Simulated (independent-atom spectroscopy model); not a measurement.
## Photoelectron survey of La₃NbO₇

Material: La₃NbO₇, density 6.238 g/cm³ (from a DFT-relaxed cell). Peak areas are calculated for a homogeneous solid (computed cross sections, dipole angular factors, TPP-2M paths, tabulated binding energies of the elements, no chemical shifts). The TPP-2M gap parameter is set to 0, which shortens the paths if the solid is an insulator. At this photon energy non-dipole terms are ignored and TPP-2M is extrapolated. Listed are full shells bound by more than 14 eV, with kinetic energy above 150 eV and area above 1 % of the strongest (a doublet is listed only if both partners pass the cuts on binding and kinetic energy, and then whole if its stronger partner passes 1 %); Auger lines and the 2s levels of N, O and F are left out, and shallow levels are bands in real solids.

Conditions: photon energy 5414.7 eV, 60° between source and analyser.

| binding energy (eV) | assignment | relative intensity |
| --- | --- | --- |
| 16.8 | La 5p3/2 | 3.8 |
| 19.3 | La 5p1/2 | 2.2 |
| 30.8 | Nb 4p3/2 | 1.4 |
| 32.6 | Nb 4p1/2 | 0.80 |
| 34.3 | La 5s | 2.8 |
| 56.4 | Nb 4s | 1.4 |
| 102.5 | La 4d5/2 | 11.3 |
| 105.3 | La 4d3/2 | 8.2 |
| 196.0 | La 4p3/2 | 24.4 |
| 202.3 | Nb 3d5/2 | 2.2 |
| 205.0 | Nb 3d3/2 | 1.5 |
| 205.8 | La 4p1/2 | 13.5 |
| 274.7 | La 4s | 14.3 |
| 360.6 | Nb 3p3/2 | 10.1 |
| 376.1 | Nb 3p1/2 | 5.5 |
| 466.6 | Nb 3s | 8.0 |
| 532.0 | O 1s | 19.2 |
| 836.0 | La 3d5/2 | 56.1 |
| 853.0 | La 3d3/2 | 40.5 |
| 1128.0 | La 3p3/2 | 100.0 |
| 1209.0 | La 3p1/2 | 54.3 |
| 1362.0 | La 3s | 49.0 |
| 2371.0 | Nb 2p3/2 | 48.5 |
| 2465.0 | Nb 2p1/2 | 26.0 |
| 2698.0 | Nb 2s | 26.5 |
